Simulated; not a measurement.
Values for one crystal, relaxed and computed with plane-wave PAW PBEsol; other levels are named.

* **Volume per atom**: 22.47 Å³
* **Electronic character**: metallic (no gap)
* **Pressure derivative B′**: 2.9
* **Young's modulus**: 77.3 GPa
* **Mechanical stability**: stable (all eigenvalues of C positive)
* **Hill bulk and shear moduli**: 98.7 and 28.2 GPa
* **Debye temperature from the elastic constants**: 243 K

Q: Pick the material that matches.
(A) Co, hcp (Mg type)
(B) In, body-centred tetragonal
(C) Zr, hcp (Mg type)
(D) Zn, hcp (Mg type)

A: C, Zr, hcp (Mg type)

Space group P6_3/mmc (hcp (Mg type)). Symmetry was held in the PBEsol relaxation. No spin polarisation was allowed. As this level gives no gap, shear constants depend on the k-mesh and smearing (Fermi–Dirac, 0.1 eV here). Spin–orbit coupling is left out wherever it is not named.

Potentials: the earlier of the program's two PAW sets. The files were generated under PBE; for other functionals the program regenerates the frozen cores, and for LDA and PBEsol the local potential too.
